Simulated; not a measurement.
According to r²SCAN+D4 (plane waves, PAW), SiS₂ in the orthorhombic phase (Ibam; S on 8j, Si on 4a) relaxes to a = 5.542 Å, b = 9.648 Å, c = 5.523 Å. S has 2 nearest neighbours from 2.13 Å (bent); Si has 4 nearest neighbours from 2.13 Å (tetrahedral). Its formation energy from the elements is -755 meV/atom, with no fitted shifts.

The Kohn–Sham gap is 3.16 eV (indirect). The electron mass is 0.71, 0.98, 0.98 mₑ (principal values). The hole mass is 1.1, 1.3, 4.0 mₑ (principal values).

An equation-of-state fit gives a bulk modulus of 11.1 GPa. Bader charges are S -1.36, Si +2.72 e.

The cell was relaxed with r²SCAN+D4 under the symmetry of its start. The references are the lowest solids computed at this level, not always the standard phases.

Potentials: the later of the program's two PAW sets.
